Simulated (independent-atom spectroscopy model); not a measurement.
# X-ray reflectivity of Cr / MgF₂ / SnO₂ / Si

Calculated: specular X-ray reflectivity by Parratt recursion with Névot-Croce roughness and Henke factors; no beam divergence or background; θ is the grazing angle of incidence, not 2θ. Photon energy 6930.3 eV; layers from the top.

```csv
layer,density (g/cm³),thickness (nm),roughness of its top (nm)
Cr,6.49,5.65,0.27
MgF₂,2.83,17,0.4
SnO₂,6.41,6.72,0.23
Si,2.33,substrate,0.62
```

(θ (°), log₁₀ R): (0.090, -0.03), (0.130, -0.04), (0.170, -0.06), (0.210, -0.08), (0.250, -0.10), (0.290, -0.17), (0.330, -1.20), (0.370, -0.28), (0.410, -0.43), (0.450, -1.21), (0.490, -1.02), (0.530, -0.71), (0.570, -0.89), (0.610, -1.52), (0.650, -1.97), (0.690, -1.52), (0.730, -1.56), (0.770, -1.91), (0.810, -2.35), (0.850, -2.52), (0.890, -2.86), (0.930, -3.21), (0.970, -2.77), (1.010, -2.74), (1.050, -3.38), (1.090, -3.65), (1.130, -2.72), (1.170, -2.55), (1.210, -2.78), (1.250, -3.61), (1.290, -3.36), (1.330, -2.82), (1.370, -2.74), (1.410, -2.93), (1.450, -3.29), (1.490, -3.45), (1.530, -3.39), (1.570, -3.40), (1.610, -3.42), (1.650, -3.43), (1.690, -3.59), (1.730, -4.16), (1.770, -5.05), (1.810, -3.97), (1.850, -3.76), (1.890, -3.99), (1.930, -5.14), (1.970, -4.48), (2.010, -3.88), (2.050, -3.79)

The reflectivity stays below one half from 0.41° on. Away from its ends the grid shows 9 minima deeper than 0.02 in log₁₀ R, and log₁₀ R is -3.8 at 2.05°.
